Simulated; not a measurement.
The cell whose phonons are given is a generated cell of NbP: the first start was made by placing the elements on the sites of a structure type, and the end was not matched to a known phase here, so it may be hypothetical.

Phonons of a relaxed structure of NbP by density-functional perturbation theory (low response-accuracy setting, no LO–TO term) at Γ and zone-boundary points with q components 0 or ½ of the primitive reciprocal vectors. Computed with PBE (plane waves to 420 eV, PAW, scalar-relativistic). Γ-centred k-mesh 12×12×12, Fermi–Dirac smearing 0.05 eV. The values are rounded to 5 cm⁻¹; in metals and narrow-gap cells they move by 10 % and more with mesh and smearing.

```xyz
2
Lattice="3.1099 0.0000 0.0000 0.0000 3.1099 0.0000 0.0000 0.0000 3.1099" Properties=species:S:1:pos:R:3 pbc="T T T"
P      1.5549     1.5549     1.5549
Nb     0.0000     0.0000     0.0000
```

Space group Pm-3m (No. 221), CsCl type.

```tsv
q	wavenumbers (cm⁻¹; i marks imaginary)
Γ	0 (×3), 195 (×3)
X (½, 0, 0)	110 (×2), 210, 230 (×2), 300
M (½, ½, 0)	100, 155, 165 (×2), 195 (×2)
R (½, ½, ½)	140 (×3), 295 (×3)
```

No instability shows at these points (nothing beyond 15i cm⁻¹, the threshold used here). Other wavevectors were not sampled, so this does not prove stability.

No spin polarisation in the result.
